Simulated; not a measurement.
TiPbO$_{3}$:
```
CELL_PARAMETERS angstrom
      3.96654     0.00000     0.00000
      0.00000     3.96654     0.00000
      0.00000     0.00000     3.96654
ATOMIC_POSITIONS crystal
  Ti 0.50000 0.50000 0.50000
  Pb 0.00000 0.00000 0.00000
  O  0.50000 0.00000 0.50000
  O  0.00000 0.50000 0.50000
  O  0.50000 0.50000 0.00000
```

x, y and z are the axes in which the lattice vectors are written.

Task: Give the high-frequency dielectric tensor and the Born effective charge tensors of the independent atoms from DFPT, DFT-PBE with PAW potentials.

Result: 
ε∞:
```
8.50  0.00  0.00
0.00  8.50  0.00
0.00  0.00  8.50
```
Z* of atom 1 (Ti), rows: field, columns: displacement, in e:
```
7.27  0.00  0.00
0.00  7.27  0.00
0.00  0.00  7.27
```
Z* of atom 2 (Pb), rows: field, columns: displacement, in e:
```
3.86  0.00  0.00
0.00  3.86  0.00
0.00  0.00  3.86
```
Z* of atom 3 (O), rows: field, columns: displacement, in e:
```
-2.57   0.00   0.00
 0.00  -5.99   0.00
 0.00   0.00  -2.57
```

Static charges for comparison (Bader): Ti1 +2.25, Pb2 +1.39, O3 -1.21 e. Born charges measure polarisation by displacement and can exceed these by far.

Space group Pm-3m (cubic perovskite). This is a known high-temperature phase of the composition, computed here at zero pressure and temperature. Symmetry was held in the PBE relaxation. At this level the phase is dynamically unstable (imaginary phonons). The run is not spin-polarised. Scalar-relativistic: spin–orbit coupling is off unless named, which matters more the heavier the elements.

Potentials: the later of the program's two PAW sets.
